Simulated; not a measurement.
According to r²SCAN+D4 in a plane-wave PAW code, HgI$_{2}$ in the orthorhombic phase (Cmc2_1; Hg on 4a, I on 4a, I on 4a) relaxes to a = 4.735 Å, b = 7.470 Å, c = 13.908 Å. Its formation energy from the elements is -0.34 eV/atom, with no fitted shifts.

It is gapped at this level: 2.28 eV (indirect). The electron mass is 0.54, 1.00, 1.2 mₑ (principal values). The hole mass is 0.57, 1.0, 1.4 mₑ (principal values).

The first step of the workflow began from a Materials Project structure, measured or hypothetical; the Crystallography Open Database files this formula in space group No. 36, but the cells were not matched. Whether it is the stable phase at ambient conditions was not checked. The cell was relaxed with r²SCAN+D4 under the symmetry of its start; whether a distortion lowers the energy is not shown. The references are the lowest solids computed at this level, not always the standard phases. Spin–orbit coupling is left out wherever it is not named.

Potentials: the later of the program's two PAW sets.
